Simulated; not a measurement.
HfGeO$_{3}$:
```
HfGeO3
1.0
    3.99585     0.00000     0.00000
    0.00000     3.99585     0.00000
    0.00000     0.00000     4.24801
Hf Ge O
1 1 3
Cartesian
  1.99793   1.99793   2.41834
  0.00000   0.00000   0.80711
  0.00000   1.99793   1.93370
  1.99793   0.00000   1.93370
  1.99793   1.99793   0.08714
```

Tensor components refer to the Cartesian frame of this cell.

Task: Give the high-frequency dielectric tensor and the Born effective charge tensors of the independent atoms from DFPT, the unnamed program at the PBEsol level (PAW).

Result: 
ε∞:
```
6.29  0.00  0.00
0.00  6.29  0.00
0.00  0.00  5.39
```
Z* of atom 1 (Hf), rows: field, columns: displacement, in e:
```
4.83  0.00  0.00
0.00  4.83  0.00
0.00  0.00  5.70
```
Z* of atom 2 (Ge), rows: field, columns: displacement, in e:
```
4.37  0.00  0.00
0.00  4.37  0.00
0.00  0.00  1.92
```
Z* of atom 3 (O), rows: field, columns: displacement, in e:
```
-3.90   0.00   0.00
 0.00  -3.24   0.00
 0.00   0.00  -1.67
```
Z* of atom 5 (O), rows: field, columns: displacement, in e:
```
-2.05   0.00   0.00
 0.00  -2.05   0.00
 0.00   0.00  -4.29
```

Space group P4mm. The start of the workflow was typed in or built on a structure type; neither database checked (COD, Materials Project) lists it. Whether it is the stable phase at ambient conditions was not checked. The PBEsol relaxation kept the symmetry of its start; its stability against distortions is not shown here. The run is not spin-polarised. Spin–orbit coupling is left out wherever it is not named.

Potentials: the earlier of the program's two PAW sets. The files were generated under PBE; for other functionals the program regenerates the frozen cores, and for LDA and PBEsol the local potential too.
